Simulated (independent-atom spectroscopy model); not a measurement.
X-ray reflectivity of Co / Sn / GaAs

Model calculation of the specular X-ray reflectivity by Parratt recursion with Névot-Croce roughness and Henke factors; no beam divergence or background; θ is the grazing angle of incidence, not 2θ. Photon energy 6930.3 eV; layers from the top.

```tsv
layer	density (g/cm³)	thickness (nm)	roughness of its top (nm)
Co	8.08	4.87	0.81
Sn	7.07	3.28	0.19
GaAs	5.32	substrate	0.59
```

(θ (°), log₁₀ R): (0.100, -0.01), (0.150, -0.01), (0.200, -0.02), (0.250, -0.02), (0.300, -0.04), (0.350, -0.08), (0.400, -0.31), (0.450, -0.51), (0.500, -0.72), (0.550, -0.96), (0.600, -1.22), (0.650, -1.51), (0.700, -1.83), (0.750, -2.16), (0.800, -2.49), (0.850, -2.75), (0.900, -2.88), (0.950, -2.94), (1.000, -2.99), (1.050, -3.08), (1.100, -3.20), (1.150, -3.36), (1.200, -3.54), (1.250, -3.73), (1.300, -3.88), (1.350, -3.94), (1.400, -3.93), (1.450, -3.90), (1.500, -3.89), (1.550, -3.91), (1.600, -3.96), (1.650, -4.05), (1.700, -4.18), (1.750, -4.35), (1.800, -4.57), (1.850, -4.84), (1.900, -5.19), (1.950, -5.62), (2.000, -5.98), (2.050, -5.91), (2.100, -5.69), (2.150, -5.55), (2.200, -5.48), (2.250, -5.46), (2.300, -5.49), (2.350, -5.54), (2.400, -5.62), (2.450, -5.71), (2.500, -5.80), (2.550, -5.89), (2.600, -5.97), (2.650, -6.05), (2.700, -6.11), (2.750, -6.17), (2.800, -6.22), (2.850, -6.27), (2.900, -6.30), (2.950, -6.33), (3.000, -6.35), (3.050, -6.36)

The reflectivity stays below one half from 0.4° on. Away from its ends the grid shows 2 minima deeper than 0.02 in log₁₀ R, and log₁₀ R is -6.4 at 3.05°.
